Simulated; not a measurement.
## InSb3 and its competing phases

Theory: DFT PBE, scalar-relativistic, plane waves, PAW. All cells share a 420 eV cutoff and Γ-centred k meshes spaced at most about 0.3 Å⁻¹ (about 0.25 or finer for metals, 2π included). No spin polarisation.

The zero of energy is the elements' standard structures at the same level; no fitted shifts are applied.

All energies are static (0 K, no zero-point motion). These runs have no spin–orbit coupling, which can matter for Sb.

The competitors are the elements and 5 reference phases of this chemical system (from databases or known types: In2Sb, In3Sb, In5Sb3, InSb, InSb3), relaxed at the same level; other known phases may be missing.

The candidate was reached from: random cell.

```xyz
4
Lattice="4.8144 0.0000 0.0000 0.0000 4.8144 0.0000 0.0000 0.0000 4.8144" Properties=species:S:1:pos:R:3 pbc="T T T"
In    2.4072    2.4072    2.4072
Sb    0.0000    2.4072    0.0000
Sb    0.0000    0.0000    2.4072
Sb    2.4072    0.0000    0.0000
```

The lowest competing mixture at this composition:

```csv
phase,space group,source,share of atoms,ΔE_f (eV/atom)
Sb,-,element,0.5000,-0.0015
InSb,F-43m (No. 216),COD,0.5000,-0.128
```

The lowest database cell of Sb (-0.0015) lies slightly below the reference, hence the non-zero entry.

Question: What are the hull's energy here, the candidate's formation energy and its margin?

Answer: The hull lies at -0.065 eV/atom, the weighted sum of the last column. The candidate has 0.181 eV/atom, which is 0.25 eV/atom above it. The same end was reached from a Materials Project cell. A listed cell this far over the hull points to a high-pressure or hypothetical entry, or to an error of the functional. It has the Cu3Au (L1_2) type.
